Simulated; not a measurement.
YSF (space group P4/nmm)

```
YSF
1.0
    3.77700     0.00000     0.00000
    0.00000     3.77700     0.00000
    0.00000     0.00000     6.82061
Y S F
2 2 2
Direct
  0.00000   0.50000   0.22697
  0.50000   0.00000   0.77303
  0.00000   0.50000   0.64568
  0.50000   0.00000   0.35432
  0.00000   0.00000   0.00000
  0.50000   0.50000   0.00000
```

This relaxed cell (volume V₀) is scaled evenly in all directions, its shape held. The atoms relax within the cell's symmetry.

Method: r2SCAN (plane waves to 500 eV, PAW, scalar-relativistic). k mesh 9×9×5 (Γ-centred), Fermi-Dirac smearing 0.05 eV. Stress and pressure are positive under compression. This structure of YSF comes from the Materials Project and wasn't matched to a measured cell, so whether it has been observed is unchecked. YSF is run without spin polarisation. YSF was relaxed with its symmetry unable to fall.

At one point of the scan the stress tensor (GPa) is:

```
   -5.1      0.0      0.0
    0.0     -5.1      0.0
    0.0      0.0     -4.8
```

Q: Which point is it?
A) V/V₀ = 1.050
B) V/V₀ = 1.025
C) V/V₀ = 1.100
D) V/V₀ = 1.075

A: A, V/V₀ = 1.050

(A scan under strain: stresses follow from slopes of the energy per volume, elastic moduli from its curvatures.)
